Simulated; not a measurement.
Input file for the program:

Input:
```yaml
crystal:
  lattice:
    - [1.7080019046, 0.9861153594, 6.4167043011]
    - [-1.7080019046, 0.9861153594, 6.4167043011]
    - [0.0, -1.9722307187, 6.4167043011]
  atoms:
    - { symbol: Ta, position: [0.0000408042, 0.0000408042, 0.0000408042] }
    - { symbol: Se, position: [0.2466943831, 0.2466943831, 0.2466943831] }
    - { symbol: Se, position: [0.4202678125, 0.4202678125, 0.4202678125] }
kpoints:
  mp_grid: { grid: [14, 14, 14] }
  band_path:
    path:
      - [[0.0, 0.0, 0.0], [0.5, 0.5, 0.5], [0.8175884251, 0.1824115749, 0.5]]  # Γ-T-H_2
      - [[0.5, -0.1824115749, 0.1824115749], [0.5, 0.0, 0.0], [0.0, 0.0, 0.0], [0.3412057875, -0.3412057875, 0.0]]  # H_0-L-Γ-S_0
      - [[0.6587942125, 0.0, 0.3412057875], [0.5, 0.0, 0.5], [0.0, 0.0, 0.0]]  # S_2-F-Γ
    npoints: 16
basis: { xc_grid: 2 }
hamiltonian:
  xc: pbesol
  pseudopotentials: { kind: paw }
scf:
  n_extra_bands: 8
  convergence: { dr2_threshold: 0.0000000001 }
  occupations: { method: gaussian, width: 0.05 }
checkpoint: { write: metal.run }
output:
  forces: true
  stress: true
  eigenvalues: true
  cutoff_correction: 700 eV
  dos:
    e_range: [-15.0, 12.0]
    de: 0.05
    nscf_kmesh: { grid: [21, 21, 21] }
    projected: { site_lists: { cell: [Se, Ta] } }
```

Output (shortened):

```
basis.fft_grid_basis auto: the FFT boxes are laid along the combinations [[1, 0, -1], [0, 1, -1], [0, 0, 1]] of the cell's own vectors, 3.416, 3.416 and 6.713 …
Pseudopotential: Ta, paw, valence charge 13
Pseudopotential: Se, paw, valence charge 16
Functional definition: PBEsol
Crystal: 3 atoms, lattice volume = 64.845 Å³
Basis set: ecut = 420 eV, 1281 PW (Γ), FFT grids on a1−a3, a2−a3, a3, exchange–correlation on 48×48×90 points (8 copies of the dense FFT grid, shifted against one another)
Bands: 31, of which v1, the nominal top of the filled ones, is band 23 counted from 1 (22 counted from 0)
Symmetry: 6 space group operations
Space group: R3m (ITA 160), of the structure as read, at distance tolerance 4.0e-5 Å
k-points: 288 of 2744 (time reversal used)
SCF iter   1: F=—  HF=-20657.424043 eV  |F-HF|=—  |Δ(HF+E_count)|=         —  Δρ=3.81e-3  dr2=6.77e-3  ethr=1.77e-3  ⟨swp⟩=5.9  Hψ=38880  notcnv=0  defer=6
preconditioner: auto → LDOS
SCF iter   2: F=—  HF=-20657.427046 eV  |F-HF|=—  |Δ(HF+E_count)|=   3.00e-3  Δρ=8.92e-4  dr2=6.92e-4  ethr=1.50e-5  ⟨swp⟩=2.0  Hψ=18913  notcnv=0  defer=866
SCF iter   3: F=—  HF=-20657.426861 eV  |F-HF|=—  |Δ(HF+E_count)|=   1.84e-4  Δρ=4.04e-4  dr2=1.91e-4  ethr=1.54e-6  ⟨swp⟩=2.0  Hψ=14283  notcnv=0  defer=866
SCF iter   4: F=—  HF=-20657.426774 eV  |F-HF|=—  |Δ(HF+E_count)|=   8.75e-5  Δρ=1.34e-4  dr2=3.39e-5  ethr=4.24e-7  ⟨swp⟩=2.0  Hψ=14200  notcnv=0  defer=866
SCF iter   5: F=—  HF=-20657.426772 eV  |F-HF|=—  |Δ(HF+E_count)|=   2.28e-6  Δρ=3.53e-5  dr2=1.18e-6  ethr=7.53e-8  ⟨swp⟩=3.0  Hψ=14349  notcnv=0  defer=866
SCF iter   6: F=—  HF=-20657.426773 eV  |F-HF|=—  |Δ(HF+E_count)|=   1.77e-6  Δρ=7.71e-6  dr2=9.49e-8  ethr=2.62e-9  ⟨swp⟩=2.0  Hψ=14243  notcnv=0  defer=866
SCF iter   7: F=—  HF=-20657.426773 eV  |F-HF|=—  |Δ(HF+E_count)|=   1.15e-8  Δρ=1.34e-6  dr2=1.15e-9  ethr=2.11e-10  ⟨swp⟩=2.0  Hψ=9723  notcnv=0  defer=866
SCF iter   8: F=—  HF=-20657.426773 eV  |F-HF|=—  |Δ(HF+E_count)|=  5.60e-10  Δρ=3.87e-7  dr2=1.61e-10  ethr=1.00e-12  ⟨swp⟩=9.4  Hψ=44630  notcnv=0
SCF iter   9: F=-20657.426773 eV  HF=-20657.426773 eV  |F-HF|=0.00e0  |Δ(HF+E_count)|=  1.46e-11  Δρ=9.26e-8  dr2=6.32e-12  ethr=1.00e-12  ⟨swp⟩=4.0  Hψ=28715  notcnv=0
SCF 1 converged in 9 iterations: F = -20657.426773 eV  dr2 = 6.32e-12
NSCF: frozen V_eff on 115 k-points
NSCF: frozen V_eff on 891 k-points
SCF converged after 9 iterations
Free energy (F): -20657.426773 eV
Harris-Foulkes:  -20657.426773 eV  (|F-HF|=0.00e0)
Internal energy: -20657.424011 eV  (E = F + TS)
E sigma→0 (E₀):  -20657.425392 eV
Entropy (-TS):   -0.002763 eV (-0.921 meV/atom)
Estimated correction to a cutoff of 700 eV: -0.002494 eV
Fermi energy:    11.225541 eV
--- Per-component energies (eV) ---
  E_band       = -867.533848
  E_kinetic    = 604.827895
  E_local      = -5571.984004  (includes V_loc(G=0)·N_el)
  E_nonlocal   = -1168.279916
  E_hartree    = 2674.435102
  E_xc         = -424.703797
  E_vxc        = -401.377157  (∫ρ·V_xc dr)
  E_paw        = -12008.161737  (= ΣΔE_a)
  E_vpaw       = 320.410155  (= ΣTr[D̂ρ^β])
  E_aug_tail   = -0.000998  (compensation charges beyond the density's cutoff)
  E_ewald      = -4765.787103
  E_core_change = 2.230547  (= ΣΔE_core)
  E_smearing   = -0.002763  (= −TS)
  E_closure    = 0.000000  (closes the sum)
  Σ components = -20657.426773   (vs F -20657.426773, Δ=0.00e0)
  [band-id]    e_kinetic+e_local+e_nonlocal+2·e_hartree+e_vxc+e_vpaw+e_augmentation_tail = -867.533821   (vs E_band -867.533848, Δ=2.68e-5)
--- Forces (eV/Å), atoms counted from 1 ---
  atom   1  Ta     0.00000000     0.00000000    -0.00021950
  atom   2  Se     0.00000000     0.00000000     0.00034786
  atom   3  Se     0.00000000     0.00000000    -0.00012790
  max |Σ_I F_I| component: 4.55e-7 eV/Å
--- Stress (GPa, compression-positive) ---
        0.002705       0.000000       0.000000
        0.000000       0.002705       0.000000
        0.000000       0.000000      -0.004402
  P = ⅓ Tr σ = 0.0003 GPa (0.003 kbar)
--- Band table (eV; the first three rows and the last of 288) ---
  k-point 0: bands = ["-56.6748", "-35.9653", "-35.9653", "-35.9580", "-35.9580", "-35.9477", "-35.9477", "-35.9412", "-35.9412", "-35.9395", "-35.9330", "-23.1925", "-23.1080", "-23.1080", "-3.0966", "-1.4962", "5.0240", "9.3428", "9.3428", "10.3947", …
  k-point 1: bands = ["-56.6743", "-35.9653", "-35.9652", "-35.9579", "-35.9578", "-35.9478", "-35.9477", "-35.9413", "-35.9412", "-35.9394", "-35.9329", "-23.1901", "-23.1198", "-23.1107", "-3.0273", "-1.4730", "5.1200", "9.0873", "9.4060", "10.0971", …
  k-point 2: bands = ["-56.6730", "-35.9653", "-35.9648", "-35.9579", "-35.9575", "-35.9479", "-35.9478", "-35.9414", "-35.9412", "-35.9392", "-35.9327", "-23.1831", "-23.1527", "-23.1182", "-2.8266", "-1.4057", "5.3945", "8.4605", "9.4807", "9.5828", …
  k-point 287: bands = ["-56.6748", "-35.9653", "-35.9653", "-35.9579", "-35.9579", "-35.9478", "-35.9478", "-35.9412", "-35.9412", "-35.9394", "-35.9331", "-23.1926", "-23.1080", "-23.1080", "-2.8153", "-1.9584", "6.2376", "8.4573", "9.3063", "9.3063", …
```

Cost: very roughly 2.8 core-minutes on shared cores.

The first step of the workflow began from a Materials Project structure, measured or hypothetical; the Crystallography Open Database copy checked does not list it. COD files the formula under space group No. 2, 42, 166, 186, 194, so this cell is another polymorph or a model. Whether it is the stable phase at ambient conditions was not checked. Symmetry was held in the PBEsol relaxation; of distortions, only those at the zone centre were tested. The run is not spin-polarised. A crystal of weakly bound layers computed without a dispersion correction: the cell and the soft elastic constants depend strongly on that. With an odd number of electrons in the cell and no spin polarisation, the count alone makes it a metal. Spin–orbit coupling is left out wherever it is not named.

Potentials: the later of the program's two PAW sets.

The program is a plane-wave DFT code.
